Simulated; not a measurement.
Relaxed hypothetical Ga (diamond):

```
Ga
1.0
    0.00000     5.75792     5.75792
    2.87896     0.00000     2.87896
    2.87896     2.87896     0.00000
Ga
4
Direct
  0.37500   0.75000   0.75000
  0.87500   0.75000   0.75000
  0.25000   0.50000   0.50000
  0.75000   0.50000   0.50000
```

The atoms are displaced by Q × the pattern below (from a DFPT mode at L = (0.5, 0.0, 0.0), largest move 1; Q in Å), at fixed cell. It is one choice among 2 degenerate patterns. (q is in reciprocal vectors of the primitive cell; the cell shown is doubled to hold the pattern.)

```json
[
 {"atom": "Ga1", "x": "0.285", "y": "-0.520", "z": "0.805"},
 {"atom": "Ga2", "x": "-0.285", "y": "0.520", "z": "-0.805"},
 {"atom": "Ga3", "x": "0.285", "y": "-0.520", "z": "0.805"},
 {"atom": "Ga4", "x": "-0.285", "y": "0.520", "z": "-0.805"}
]
```

Level of theory: PBEsol (plane waves to 420 eV, PAW, scalar-relativistic). k mesh 7×14×14 (Γ-centred), Fermi-Dirac smearing 0.05 eV. Energies are smeared free energies. With partly filled bands, energies and forces of such displacements shift with the k mesh and the smearing. Ga was placed on the diamond prototype; in this space group it isn't among the measured cells at hand, so it is a hypothetical phase, unless it forms under other conditions. Ga was relaxed with its symmetry unable to fall. The zero of ΔE is the undisplaced structure. The last digit holds for this mesh only.

```csv
Q (Å),ΔE (meV/cell)
-0.660,-15.35
-0.550,-33.24
-0.440,-41.75
-0.330,-36.63
-0.220,-21.74
-0.110,withheld
0.000,0.00
0.110,withheld
0.220,-21.74
0.330,-36.63
0.440,-41.75
0.550,-33.24
0.660,-15.35
```

Question: Fit an even polynomial form (powers 2, 4, 6) to the given rows and predict ΔE at Q = -0.110.

Answer: Least squares on the 11 given rows: ΔE = (-527.1)·Q² + (1963)·Q⁴ + (-1915)·Q⁶, in meV/cell with Q in Å; root-mean-square residual 0.410 meV/cell. At -0.110 the fit gives -6.09 meV/cell; the calculation gives -6.43 meV/cell, so the interpolation is too shallow by 0.34 meV/cell (5.3 %). The quadratic term alone would give -6.38 meV/cell: it is negative, as the undisplaced cell is unstable along this move.

(For displaced atoms, the force is minus the slope of the energy, and its curvature is a force constant, which sets phonon frequencies.)
